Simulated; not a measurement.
Crystals of one structure type (CsCl type) and one family of elements, relaxed and computed with DFT-PBEsol with PAW potentials.

```csv
crystal,V (Å³/atom),B₀ by P(V) fit (GPa)
KF,16.03,38.8
RbCl,29.37,?
CsCl,33.66,18.5
CsBr,38.17,15.8
CsI,45.78,12.8
```

Question: Fit a straight line to ln B₀ against ln V and predict the withheld value.

Answer: Least squares on the 4 shown rows: ln B₀ = -1.05 × ln V + (6.583), with a scatter of 2 %. For RbCl this gives 20.8. The run itself gave 20.1, slightly below the line. With only four rows in the fit, a miss this small doesn't show that RbCl departs from the trend.

Not the usual ambient phase: KF, CsCl type; RbCl, CsCl type. All cells were relaxed under the symmetry of their starts (and spin orders); stability against distortions was not tested throughout. Spin–orbit coupling is left out wherever it is not named.

Potentials: the later of the program's two PAW sets.
